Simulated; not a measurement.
C$_{3}$H:
```xyz
8
Lattice="2.5287 0.0000 0.0000 -1.2644 2.1900 0.0000 0.0000 0.0000 40.0000" Properties=species:S:1:pos:R:3 pbc="T T F"
C      0.0000     0.0000    17.7025
C      0.0000     1.4600    18.1898
C      0.0000     1.4600    19.7433
C      1.2644     0.7300    20.2567
C      1.2644     0.7300    21.8102
C      0.0000     0.0000    22.2975
H      0.0000     0.0000    16.5935
H      0.0000     0.0000    23.4065
```
Free-standing layer in the xy plane with vacuum along z and no interaction between images.

In-plane strain on the PBE-relaxed layer, atoms relaxed; plane-wave PAW PBE. Band edges on the k-mesh, from the upper vacuum level. Strained cells keep their symmetry and size, so buckling under compression is not allowed; words on stability below refer to the unstrained layer.

| strain x / y (%) | ΔE (meV/atom) | tension xx (N/m) | tension yy (N/m) | thickness (Å) | VBM (eV) | CBM (eV) |
|---|---|---|---|---|---|---|
| -4 / -4 | … | … | … | … | … | … |
| -2 / -2 | 14.1 | -17.06 | -17.06 | 6.83 | -3.66 | -1.03 |
| -1 / 0 | 1.6 | -7.42 | -0.58 | 6.82 | -3.75 | -0.98 |
| 0 / 0 | 0.0 | 0.00 | 0.00 | 6.81 | -3.84 | -0.96 |
| 1 / 0 | 1.5 | 6.96 | 0.55 | 6.81 | -3.84 | -0.94 |
| 2 / 2 | … | … | … | … | … | … |
| 4 / 4 | 48.5 | 25.60 | 25.60 | 6.79 | -4.08 | -0.83 |

Problem. Complete the blanks.

Solution. 
- -4 / -4, ΔE (meV/atom): 59.3
- -4 / -4, tension xx (N/m): -37.51
- -4 / -4, tension yy (N/m): -37.51
- -4 / -4, thickness (Å): 6.84
- -4 / -4, VBM (eV): -3.43
- -4 / -4, CBM (eV): -1.12
- 2 / 2, ΔE (meV/atom): 12.7
- 2 / 2, tension xx (N/m): 14.10
- 2 / 2, tension yy (N/m): 14.10
- 2 / 2, thickness (Å): 6.80
- 2 / 2, VBM (eV): -3.97
- 2 / 2, CBM (eV): -0.89

Space group P-3m1 (diamond (111) sheet of 3 bilayers). The layer was typed in or built on a layer type; whether it exists free-standing was not checked. The PBE relaxation kept the symmetry of its start; its stability against distortions is not shown here.

Potentials: the later of the program's two PAW sets.

Edges and masses are those of Kohn–Sham bands, whose gap is no quasiparticle gap.
